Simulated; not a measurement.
Consider the following.

Al2Cu:
```cif
data_Al8Cu4
_chemical_formula_sum 'Cu4 Al8'
_space_group_name_H-M_alt 'I4/mcm'
_space_group_IT_number 140
_space_group_name_Hall '-I 4 2c'
_cell_length_a 5.99535
_cell_length_b 5.99535
_cell_length_c 4.82540
_cell_angle_alpha 90.000
_cell_angle_beta 90.000
_cell_angle_gamma 90.000
loop_
_atom_site_label
_atom_site_type_symbol
_atom_site_symmetry_multiplicity
_atom_site_Wyckoff_symbol
_atom_site_fract_x
_atom_site_fract_y
_atom_site_fract_z
_atom_site_occupancy
Cu1 Cu 4 a 0.00000 0.00000 0.25000 1
Al1 Al 8 h 0.34074 0.15926 0.00000 1
```
(The calculation used a cell of 6 atoms; values per cell refer to that cell.)

This is the PBEsol-relaxed structure.

Question: All from DFT-PBEsol with PAW potentials, unless another level is named. Estimate the density of states at the Fermi level.

Answer: 0.34 states/eV per atom (mean over ±0.08 eV).

Question: Predict the formation energy from the elements (no fitted shifts).

Answer: -0.17 eV/atom.

Symmetry was held in the PBEsol relaxation; of distortions, only those at the zone centre were tested. The run is not spin-polarised. The references are the lowest solids computed at this level, not always the standard phases.

Potentials: the earlier of the program's two PAW sets. The files were generated under PBE; for other functionals the program regenerates the frozen cores, and for LDA and PBEsol the local potential too.
